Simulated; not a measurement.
MnCl2 in space group R-3m (No. 166; Mn on 3a, Cl on 6c) under volume change, DFT-r²SCAN+D4 with PAW potentials, shape and atoms relaxed at each volume.

| V (Å³/atom) | E − E(relaxed) (meV/atom) | P (GPa) | gap on the k-mesh (eV) |
|---|---|---|---|
| 20.843 | 15.7 | 2.88 | 2.52 |
| 21.530 | 6.2 | 1.63 | 2.63 |
| 22.217 | 1.4 | 0.68 | 2.72 |
| 22.904 | 0.0 | 0.00 | 2.79 |
| 23.592 | 1.0 | -0.49 | 2.85 |
| 24.279 | 3.6 | -0.73 | 2.89 |

Task: What does a third-order Birch–Murnaghan fit give for V₀, B₀ and B′?

Result: V₀ = 22.91 Å³/atom, B₀ = 18.6 GPa, B′ = 11.5.

Task: How does the gap respond to pressure near equilibrium?

Result: dE_g/d ln V ≈ 2.1 eV, so dE_g/dP = −(dE_g/d ln V)/B₀ ≈ -110 meV/GPa (for the gap sampled on this mesh).

The workflow started from a Materials Project entry (that database holds measured and hypothetical structures alike); the Crystallography Open Database files this formula in space group No. 166, but the cells were not matched. Whether it is the stable phase at ambient conditions was not checked. The r²SCAN+D4 relaxation kept the symmetry of its start; whether a distortion lowers the energy is not shown. The final state is ferromagnetic, the only order run, not a proven ground state. The cell computed holds one magnetic atom, so no antiferromagnetic order was within reach. Other orbital occupations within this spin state were not tried. No Hubbard U is applied.

Potentials: the later of the program's two PAW sets.
